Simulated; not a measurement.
One stationary structure of WC. These are PBEsol (plane waves to 420 eV, PAW, scalar-relativistic) values and carry that method's errors.

```xyz
2
Lattice="0.0000 2.1728 2.1728 2.1728 0.0000 2.1728 2.1728 2.1728 0.0000" Properties=species:S:1:pos:R:3 pbc="T T T"
C      0.0000     0.0000     0.0000
W      2.1728     2.1728     2.1728
```

Q: Find the space group and the Wyckoff positions (tolerance 0.01 Å).

A: Space group Fm-3m (No. 225); a = b = c = 4.3456 Å, α = β = γ = 90.00°

```json
[
 {"atom": "C", "site": "4a", "symmetry": "m-3m", "x": "0.0000", "y": "0.0000", "z": "0.0000"},
 {"atom": "W", "site": "4b", "symmetry": "m-3m", "x": "0.5000", "y": "0.5000", "z": "0.5000"}
]
```

This is the rock salt type.

Q: Give the shortest distances between elements (the closest pairs, up to four, under 3.6 Å).

A: C–W 2.17 Å; C–C 3.07 Å; W–W 3.07 Å.

| Quantity | Value |
|---|---|
| Volume per atom | 10.26 Å³ |
| Band gap | zero (metallic) |
| Density of states at the Fermi level | about 0.34 states/eV/atom (0.05 eV Fermi–Dirac broadening, 18×18×18 k-mesh) |

No spin polarisation in the result.

The run could not lose the symmetry of its start.

All atoms sit on sites fixed by symmetry, so only the cell could relax.

The first start was generated by placing the elements on the sites of a structure type. Materials Project lists a structure of WC in the same space group, Fm-3m (No. 225); the sites were not compared with it, nor with measured phases. Known forms of WC include space group No. 187.
